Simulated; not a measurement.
**Property card for ReW**

ReW:
```
CELL_PARAMETERS angstrom
      3.11840     0.00000     0.00000
      0.00000     3.11840     0.00000
      0.00000     0.00000     3.11840
ATOMIC_POSITIONS crystal
  W  0.00000 0.00000 0.00000
  Re 0.50000 0.50000 0.50000
```

Space group Pm-3m (No. 221), CsCl type; conventional cell a = b = c = 3.118 Å, α = β = γ = 90.00°.

Method: plane-wave PAW PBEsol. Structure relaxed to zero pressure with the same functional. Other levels are named where they apply.

Cell and energy:

| Quantity | Value |
|---|---|
| Volume per atom | 15.16 Å³ |
| Density | 20.26 g/cm³ |
| Formation energy from the elements (no fitted shifts) | 0.10 eV/atom |

Electronic structure:

| Item | Result |
|---|---|
| Electronic character | metallic (no gap) |
| Density of states at the Fermi level | 0.87 states/eV per atom (mean over ±0.08 eV) |
| Gap with spin–orbit coupling | none (metallic) |

Mechanics:

| Property | Result |
|---|---|
| Bulk modulus (Birch–Murnaghan fit) | 353 GPa |
| Pressure derivative B′ | 4.3 |
| Elastic constants (relaxed ions, GPa) | C11 = 502, C12 = 281, C44 = 175 |
| Mechanical stability | stable (all eigenvalues of C positive) |
| Hill bulk and shear moduli | 354 and 146 GPa |
| Young's modulus | 384 GPa |
| Poisson's ratio | 0.32 |
| Debye temperature from the elastic constants | 361 K |

Phonons:

| Property | Value |
|---|---|
| Highest zone-centre frequency | 88 cm^-1 |
| Zone-centre stability | no imaginary mode at Γ |

A made-up cell: these elements were put on the sites of a structure type; neither database checked (COD, Materials Project) lists it. Its standing as an ambient phase is unchecked. The PBEsol relaxation kept the symmetry of its start. The run is not spin-polarised. As this level gives no gap, shear constants depend on the k-mesh and smearing (Fermi–Dirac, 0.1 eV here). As this level gives no gap, phonon frequencies hold no LO–TO term and depend on the k-mesh and smearing (Fermi–Dirac, 0.1 eV here). The references are the lowest solids computed at this level, not always the standard phases. Scalar-relativistic: spin–orbit coupling is off unless named, which matters more the heavier the elements.

Potentials: the earlier of the program's two PAW sets. The files were generated under PBE; for other functionals the program regenerates the frozen cores, and for LDA and PBEsol the local potential too.
